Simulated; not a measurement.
TiPbO3:
```
TiPbO3
1.0
    3.85877     0.00000     0.00000
    0.00000     3.85877     0.00000
    0.00000     0.00000     4.26962
Ti Pb O
1 1 3
Direct
  0.50000   0.50000   0.58316
  0.00000   0.00000   0.12350
  0.00000   0.50000   0.49396
  0.50000   0.00000   0.49396
  0.50000   0.50000   0.99563
```

Relaxed with PBEsol.

### Question
Give the optical modes at the zone centre with their infrared activity from DFPT, PBEsol (plane waves, PAW).

### Answer
Transverse frequencies, without the LO–TO term; a row sums one degenerate level.

| ω (cm⁻¹) | degeneracy | IR ((D/Å)²/amu) | activity | symmetry |
|---|---|---|---|---|
| 94 | 2 | 20.00 | IR | E |
| 156 | 1 | 6.70 | IR | A1 |
| 215 | 2 | 90.22 | IR | E |
| 273 | 2 | 0.90 | IR | E |
| 276 | 1 | 0.00 | IR-inactive | B1 |
| 367 | 1 | 17.76 | IR | A1 |
| 499 | 2 | 30.95 | IR | E |
| 677 | 1 | 28.30 | IR | A1 |

### Question
How high does the top mode go among those that the LO–TO term moves?

### Answer
670 cm⁻¹ for q along x, 670 cm⁻¹ for q along y, 804 cm⁻¹ for q along z.

Space group P4mm. The PBEsol relaxation kept the symmetry of its start. The run is not spin-polarised. Scalar-relativistic: spin–orbit coupling is off unless named, which matters more the heavier the elements.

Potentials: the earlier of the program's two PAW sets. The files were generated under PBE; for other functionals the program regenerates the frozen cores, and for LDA and PBEsol the local potential too.
